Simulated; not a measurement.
KLuS$_{2}$:
```cif
data_K3Lu3S6
_chemical_formula_sum 'Lu3 K3 S6'
_space_group_name_H-M_alt 'R-3m :H'
_space_group_IT_number 166
_space_group_name_Hall '-R 3 2"'
_cell_length_a 3.95183
_cell_length_b 3.95183
_cell_length_c 21.90782
_cell_angle_alpha 90.000
_cell_angle_beta 90.000
_cell_angle_gamma 120.000
loop_
_atom_site_label
_atom_site_type_symbol
_atom_site_symmetry_multiplicity
_atom_site_Wyckoff_symbol
_atom_site_fract_x
_atom_site_fract_y
_atom_site_fract_z
_atom_site_occupancy
Lu1 Lu 3 b 0.00000 0.00000 0.50000 1
K1 K 3 a 0.00000 0.00000 0.00000 1
S1 S 6 c 0.00000 0.00000 0.23308 1
```
(The calculation used a cell of 4 atoms; values per cell refer to that cell.)

This is the r²SCAN-relaxed structure.

### Question
All from r²SCAN (plane waves, PAW), unless another level is named. Give the Bader charges.

### Answer
Lu +2.00, K +0.81, S -1.41 e.

The workflow started from an entry of the Crystallography Open Database (COD, 301 K). Its standing as an ambient phase is unchecked. The cell was relaxed with r²SCAN under the symmetry of its start; whether a distortion lowers the energy is not shown. Spin–orbit coupling is left out wherever it is not named.

Potentials: the later of the program's two PAW sets.
